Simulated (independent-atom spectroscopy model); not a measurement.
**Zn₂BrN: ion backscattering**

Material: Zn₂BrN, density 5.145 g/cm³ (from a cell in the Crystallography Open Database). Simulated ion backscattering from a thin film (Rutherford cross sections with L'Ecuyer screening, mean atomic weights, no energy loss or resonances); ideal resolution, and atoms about as light as the ion give no peak.

Input settings:

```yaml
task: "rbs"
elements: ["Zn", "Br", "N"]
counts: [2, 1, 1]
density: 5.145   # g/cm^3
ion: "He"
ion_energy: 2.0   # MeV
scattering_angle: 170   # deg
```

Conditions: 2 MeV ⁴He ions, scattering angle 170°.

```csv
energy (keV),assignment,relative intensity,kinematic factor,cross section (b/sr)
623,N,2.3,0.3113,0.0545
1568,Zn,100.0,0.7840,1.17
1639,Br,68.2,0.8195,1.59
```
